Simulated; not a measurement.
Input file for the program:

Input:
```yaml
crystal:
  lattice:
    - [2.4292986509, 0.0, 0.0]
    - [-1.2146493254, 2.103834345, 0.0]
    - [0.0, 0.0, 3.9305916535]
  atoms:
    - { symbol: Mn, position: [0.3333333333, 0.6666666667, 0.25] }
    - { symbol: Mn, position: [0.6666666667, 0.3333333333, 0.75] }
kpoints:
  mp_grid: { grid: [19, 19, 10] }
basis: { xc_grid: 2 }
hamiltonian:
  xc: lda
  pseudopotentials: { kind: paw }
scf:
  occupations: { method: gaussian, width: 0.1 }
relax:
  f_tol: 0.01
  max_steps: 60
  cell: { stress_tol: 0.03 }
output: { eigenvalues: true }
```

Output (shortened):

```
Pseudopotential: Mn, paw, valence charge 15
Functional definition: SPW92
Crystal: 2 atoms, lattice volume = 20.089 Å³
Basis set: ecut = 420 eV, 391 PW (Γ), exchange–correlation on 36×36×54 points (8 copies of the dense FFT grid, shifted against one another)
Bands: 19, of which v1, the nominal top of the filled ones, is band 15 counted from 1 (14 counted from 0)
Symmetry: 24 space group operations
Space group: P63/mmc (ITA 194), of the structure as read, at distance tolerance 2.7e-5 Å
k-points: 240 of 3610
SCF iter   1: F=—  HF=-7682.676500 eV  |F-HF|=—  |Δ(HF+E_count)|=         —  Δρ=1.24e-2  dr2=1.16e-2  ethr=1.77e-3  ⟨swp⟩=3.9  Hψ=16480  notcnv=0
preconditioner: auto → none
SCF iter   2: F=—  HF=-7682.673963 eV  |F-HF|=—  |Δ(HF+E_count)|=   2.54e-3  Δρ=4.70e-3  dr2=1.65e-3  ethr=3.88e-5  ⟨swp⟩=2.4  Hψ=10494  notcnv=0  defer=14
SCF iter   3: F=—  HF=-7682.673661 eV  |F-HF|=—  |Δ(HF+E_count)|=   3.02e-4  Δρ=1.61e-3  dr2=1.89e-4  ethr=5.49e-6  ⟨swp⟩=1.1  Hψ=4567  notcnv=0  defer=14
SCF iter   4: F=—  HF=-7682.673620 eV  |F-HF|=—  |Δ(HF+E_count)|=   4.08e-5  Δρ=1.73e-4  dr2=2.87e-6  ethr=6.31e-7  ⟨swp⟩=2.2  Hψ=7897  notcnv=0  defer=14
SCF iter   5: F=—  HF=-7682.673621 eV  |F-HF|=—  |Δ(HF+E_count)|=   1.33e-6  Δρ=6.94e-5  dr2=4.98e-7  ethr=9.58e-9  ⟨swp⟩=2.1  Hψ=6290  notcnv=0  defer=14
SCF iter   6: F=-7682.673621 eV  HF=-7682.673621 eV  |F-HF|=2.02e-8  |Δ(HF+E_count)|=   1.42e-7  Δρ=1.84e-5  dr2=2.25e-8  ethr=3.33e-10  ⟨swp⟩=6.1  Hψ=22639  notcnv=0
SCF 1 converged in 6 iterations: F = -7682.673621 eV  dr2 = 2.25e-8
relax step   1: F+E_penalty+E_count = -7682.67362139 eV  Δ(F+E_penalty+E_count) = +0.000e0 eV  max|allowed force component| = 3.455e-17 eV/Å  Δτ_max = 0.0000 Å  P = -0.101 GPa  Ω = 20.089 Å³  (6 SCF iters, dr2 threshold 1.00e-7 eV, accepted)
Crystal: 2 atoms, lattice volume = 20.085 Å³
iter 1 solved again at ethr=9.08e-9 eV; its pass at ethr=3.10e-3 eV (dr2=2.72e-6 eV) is discarded
SCF iter   1: F=—  HF=-7682.673675 eV  |F-HF|=—  |Δ(HF+E_count)|=         —  Δρ=1.89e-4  dr2=3.51e-6  ethr=9.08e-9  ⟨swp⟩=2.1  Hψ=22492  notcnv=0
preconditioner: auto → none
SCF iter   2: F=—  HF=-7682.673674 eV  |F-HF|=—  |Δ(HF+E_count)|=   1.27e-6  Δρ=6.08e-5  dr2=2.49e-7  ethr=9.08e-9  ⟨swp⟩=2.2  Hψ=5946  notcnv=0
iter 3 did not close the SCF: its close was put off for the readings that it lacked (scf_convergence_deferred on its scf_iter line)
SCF iter   3: F=-7682.673674 eV  HF=-7682.673674 eV  |F-HF|=4.52e-9  |Δ(HF+E_count)|=   1.03e-7  Δρ=1.37e-5  dr2=1.09e-8  ethr=8.30e-10  ⟨swp⟩=1.9  Hψ=6901  notcnv=0
iter 4 did not close the SCF: its close was put off for the readings that it lacked (scf_convergence_deferred on its scf_iter line)
SCF iter   4: F=-7682.673674 eV  HF=-7682.673674 eV  |F-HF|=2.73e-11  |Δ(HF+E_count)|=   3.70e-9  Δρ=1.36e-6  dr2=1.62e-10  ethr=3.63e-11  ⟨swp⟩=2.4  Hψ=7235  notcnv=0
iter 5 did not close the SCF: its close was put off for the readings that it lacked (scf_convergence_deferred on its scf_iter line)
SCF iter   5: F=-7682.673674 eV  HF=-7682.673674 eV  |F-HF|=7.64e-11  |Δ(HF+E_count)|=  4.00e-11  Δρ=7.25e-7  dr2=6.26e-11  ethr=1.00e-12  ⟨swp⟩=2.1  Hψ=7383  notcnv=0
SCF iter   6: F=-7682.673674 eV  HF=-7682.673674 eV  |F-HF|=0.00e0  |Δ(HF+E_count)|=  2.00e-11  Δρ=8.33e-8  dr2=4.61e-13  ethr=1.00e-12  ⟨swp⟩=1.2  Hψ=11815  notcnv=0
SCF 2 converged in 6 iterations: F = -7682.673674 eV  dr2 = 4.61e-13
relax step   2: F+E_penalty+E_count = -7682.67367410 eV  Δ(F+E_penalty+E_count) = -5.271e-5 eV  max|allowed force component| = 3.029e-17 eV/Å  Δτ_max = 0.0000 Å  P = -0.045 GPa  Ω = 20.085 Å³  energy of the carried Pulay correction = +1.804e-6 eV  (6 SCF …
Crystal: 2 atoms, lattice volume = 20.083 Å³
iter 1 solved again at ethr=1.59e-8 eV; its pass at ethr=3.10e-3 eV (dr2=4.77e-6 eV) is discarded
SCF iter   1: F=—  HF=-7682.673699 eV  |F-HF|=—  |Δ(HF+E_count)|=         —  Δρ=2.48e-4  dr2=6.03e-6  ethr=1.59e-8  ⟨swp⟩=2.0  Hψ=22418  notcnv=0
preconditioner: auto → none
SCF iter   2: F=—  HF=-7682.673697 eV  |F-HF|=—  |Δ(HF+E_count)|=   2.20e-6  Δρ=7.46e-5  dr2=3.81e-7  ethr=1.59e-8  ⟨swp⟩=2.2  Hψ=5963  notcnv=0
iter 3 did not close the SCF: its close was put off for the readings that it lacked (scf_convergence_deferred on its scf_iter line)
SCF iter   3: F=-7682.673696 eV  HF=-7682.673696 eV  |F-HF|=9.31e-9  |Δ(HF+E_count)|=   1.58e-7  Δρ=1.85e-5  dr2=2.04e-8  ethr=1.27e-9  ⟨swp⟩=1.9  Hψ=7189  notcnv=0
iter 4 did not close the SCF: its close was put off for the readings that it lacked (scf_convergence_deferred on its scf_iter line)
SCF iter   4: F=-7682.673696 eV  HF=-7682.673696 eV  |F-HF|=6.33e-10  |Δ(HF+E_count)|=   7.19e-9  Δρ=2.42e-6  dr2=5.93e-10  ethr=6.79e-11  ⟨swp⟩=2.0  Hψ=6327  notcnv=0
iter 5 did not close the SCF: its close was put off for the readings that it lacked (scf_convergence_deferred on its scf_iter line)
SCF iter   5: F=-7682.673696 eV  HF=-7682.673696 eV  |F-HF|=6.37e-12  |Δ(HF+E_count)|=  1.69e-10  Δρ=7.67e-7  dr2=4.47e-11  ethr=1.98e-12  ⟨swp⟩=2.1  Hψ=8219  notcnv=0
SCF iter   6: F=-7682.673696 eV  HF=-7682.673696 eV  |F-HF|=1.82e-12  |Δ(HF+E_count)|=  7.28e-12  Δρ=2.10e-7  dr2=2.98e-12  ethr=1.00e-12  ⟨swp⟩=1.1  Hψ=10097  notcnv=0
SCF 3 converged in 6 iterations: F = -7682.673696 eV  dr2 = 2.98e-12
relax step   3: F+E_penalty+E_count = -7682.67369649 eV  Δ(F+E_penalty+E_count) = -2.240e-5 eV  max|allowed force component| = 4.626e-18 eV/Å  Δτ_max = 0.0000 Å  P = -0.011 GPa  Ω = 20.083 Å³  energy of the carried Pulay correction = +2.770e-6 eV  (6 SCF …
Crystal: 2 atoms, lattice volume = 20.083 Å³
iter 1 solved again at ethr=6.12e-9 eV; its pass at ethr=3.10e-3 eV (dr2=1.84e-6 eV) is discarded
SCF iter   1: F=—  HF=-7682.673695 eV  |F-HF|=—  |Δ(HF+E_count)|=         —  Δρ=3.77e-6  dr2=4.30e-10  ethr=6.12e-9  ⟨swp⟩=3.6  Hψ=31822  notcnv=0
preconditioner: auto → none
SCF iter   2: F=—  HF=-7682.673695 eV  |F-HF|=—  |Δ(HF+E_count)|=  3.30e-10  Δρ=1.75e-6  dr2=1.10e-10  ethr=1.43e-12  ⟨swp⟩=2.9  Hψ=9662  notcnv=0
SCF iter   3: F=—  HF=-7682.673695 eV  |F-HF|=—  |Δ(HF+E_count)|=  6.64e-11  Δρ=7.04e-7  dr2=5.85e-11  ethr=1.00e-12  ⟨swp⟩=2.0  Hψ=6107  notcnv=0
iter 4 did not close the SCF: its close was put off for the readings that it lacked (scf_convergence_deferred on its scf_iter line)
SCF iter   4: F=-7682.673695 eV  HF=-7682.673695 eV  |F-HF|=0.00e0  |Δ(HF+E_count)|=  1.46e-11  Δρ=1.13e-7  dr2=1.26e-12  ethr=1.00e-12  ⟨swp⟩=1.1  Hψ=4639  notcnv=0
iter 5 did not close the SCF: its close was put off for the readings that it lacked (scf_convergence_deferred on its scf_iter line)
SCF iter   5: F=-7682.673695 eV  HF=-7682.673695 eV  |F-HF|=0.00e0  |Δ(HF+E_count)|=    0.00e0  Δρ=2.91e-8  dr2=9.47e-14  ethr=1.00e-12  ⟨swp⟩=1.0  Hψ=4560  notcnv=0
iter 6 did not close the SCF: its close was put off for the readings that it lacked (scf_convergence_deferred on its scf_iter line)
SCF iter   6: F=-7682.673695 eV  HF=-7682.673695 eV  |F-HF|=9.09e-13  |Δ(HF+E_count)|=    0.00e0  Δρ=1.06e-8  dr2=1.28e-14  ethr=1.00e-12  ⟨swp⟩=1.0  Hψ=4560  notcnv=0
iter 7 did not close the SCF: its close was put off for the readings that it lacked (scf_convergence_deferred on its scf_iter line)
SCF iter   7: F=-7682.673695 eV  HF=-7682.673695 eV  |F-HF|=9.09e-13  |Δ(HF+E_count)|=  9.09e-13  Δρ=1.18e-9  dr2=1.10e-16  ethr=1.00e-12  ⟨swp⟩=1.0  Hψ=4560  notcnv=0
SCF iter   8: F=-7682.673695 eV  HF=-7682.673695 eV  |F-HF|=0.00e0  |Δ(HF+E_count)|=  1.82e-12  Δρ=3.79e-10  dr2=1.32e-17  ethr=1.00e-12  ⟨swp⟩=2.3  Hψ=13624  notcnv=0
SCF 4 converged in 8 iterations: F = -7682.673695 eV  dr2 = 1.32e-17
relax step   4: F+E_penalty+E_count = -7682.67369504 eV  Δ(F+E_penalty+E_count) = +1.452e-6 eV  max|allowed force component| = 8.095e-18 eV/Å  Δτ_max = 0.0000 Å  P = -0.011 GPa  Ω = 20.083 Å³  stress off target by 1.23e-2 GPa  SCF on the basis re-selected at …
basis re-selected at this cell: Δ(F+E_penalty+E_count) = +1.452e-6 eV, ΔP =  0.000 GPa vs the last step
the relaxation is at rest under the 24 symmetry operations that the run kept from its start: a minimum is not shown …
SCF converged after 8 iterations
Stability not checked: this state was not tested for a lower state beside it, because too few of the mixer's solves of this state at the end of the SCF gave a …
Free energy (F): -7682.673695 eV
Harris-Foulkes:  -7682.673695 eV  (|F-HF|=0.00e0)
Internal energy: -7682.660227 eV  (E = F + TS)
E sigma→0 (E₀):  -7682.666961 eV
Entropy (-TS):   -0.013468 eV (-6.734 meV/atom)
Fermi energy:    21.458737 eV
--- Per-component energies (eV) ---
  E_band       = -271.695071
  E_kinetic    = 622.671243
  E_local      = -2989.937959  (includes V_loc(G=0)·N_el)
  E_nonlocal   = 481.339376
  E_hartree    = 1249.607793
  E_xc         = -232.494616
  E_vxc        = -299.332814  (∫ρ·V_xc dr)
  E_paw        = -2477.378764  (= ΣΔE_a)
  E_vpaw       = -585.650483  (= ΣTr[D̂ρ^β])
  E_aug_tail   = -0.000020  (compensation charges beyond the density's cutoff)
  E_ewald      = -4337.235186
  E_core_change = 0.767906  (= ΣΔE_core)
  E_smearing   = -0.013468  (= −TS)
  E_closure    =  0.000000  (closes the sum)
  Σ components = -7682.673695   (vs F -7682.673695, Δ=0.00e0)
  [band-id]    e_kinetic+e_local+e_nonlocal+2·e_hartree+e_vxc+e_vpaw+e_augmentation_tail = -271.695071   (vs E_band -271.695071, Δ=-2.40e-7)
--- Forces (eV/Å), atoms counted from 1 ---
  atom   1  Mn     0.00000000     0.00000000     0.00000000
  atom   2  Mn     0.00000000     0.00000000     0.00000000
  max |Σ_I F_I| component: 2.31e-18 eV/Å
--- Stress (GPa, compression-positive) ---
       -0.012318       0.000000       0.000000
        0.000000      -0.012318       0.000000
        0.000000       0.000000      -0.008742
  P = ⅓ Tr σ = -0.0111 GPa (-0.111 kbar)
--- Band table (eV; the first three rows and the last of 240) ---
  k-point 0: bands = ["-57.0274", "-56.8049", "-26.5522", "-25.6994", "-25.6994", "-25.5658", "-25.5658", "-25.5508", "13.0230", "16.6817", "20.4017", "20.4017", "20.4049", "20.9339", "20.9339", "21.4963", "21.4963", "22.4028", "23.2529"]
  k-point 1: bands = ["-57.0220", "-56.8104", "-26.5285", "-25.6962", "-25.6962", "-25.5762", "-25.5691", "-25.5691", "13.1377", "16.6784", "20.3587", "20.3587", "20.3587", "20.8869", "20.8869", "21.5992", "21.5992", "22.0770", "23.2501"]
  k-point 2: bands = ["-57.0064", "-56.8264", "-26.4596", "-25.6867", "-25.6867", "-25.6496", "-25.5786", "-25.5786", "13.4742", "16.6397", "20.2302", "20.2787", "20.2787", "20.7624", "20.7624", "21.3156", "21.8524", "21.8524", "23.2274"]
  k-point 239: bands = ["-56.7646", "-56.7646", "-26.3455", "-26.3455", "-26.1214", "-26.1214", "-25.7246", "-25.7246", "18.2352", "18.2352", "18.6802", "18.6802", "19.7634", "19.7634", "21.4926", "21.4926", "23.3426", "23.3426", "29.4833"]
--- Relaxed structure (3 steps of the walk, 3 accepted, 1 SCFs on fresh bases) ---
  F+E_penalty+E_count = -7682.67369504 eV   max|allowed force component| = 8.095e-18 eV/Å   (the final SCF, on the basis selected at the relaxed cell)
  cell:  # Å, volume = 20.0831 Å³
    - [2.430726606313609, -2.8884512286603495e-11, 0.0]
    - [-1.2153633031317899, 2.1050709907367637, 0.0]
    - [0.0, 0.0, 3.924902038706282]
  atoms:
    - { symbol: Mn, position: [0.33333333333333337, 0.6666666666666669, 0.25] }
    - { symbol: Mn, position: [0.6666666666666667, 0.33333333333333337, 0.75] }
```

Cost: roughly 23 core-seconds on shared cores.

Space group P6_3/mmc (hcp (Mg type)). The cell is a constructed one: a structure type filled with these elements; the Crystallography Open Database copy checked does not list it. It is not the phase usual at ambient conditions (space group No. 217). The cell was relaxed with LDA under the symmetry of its start; whether a distortion lowers the energy is not shown. No spin polarisation was allowed.

Potentials: the later of the program's two PAW sets.

The program is a plane-wave DFT code.
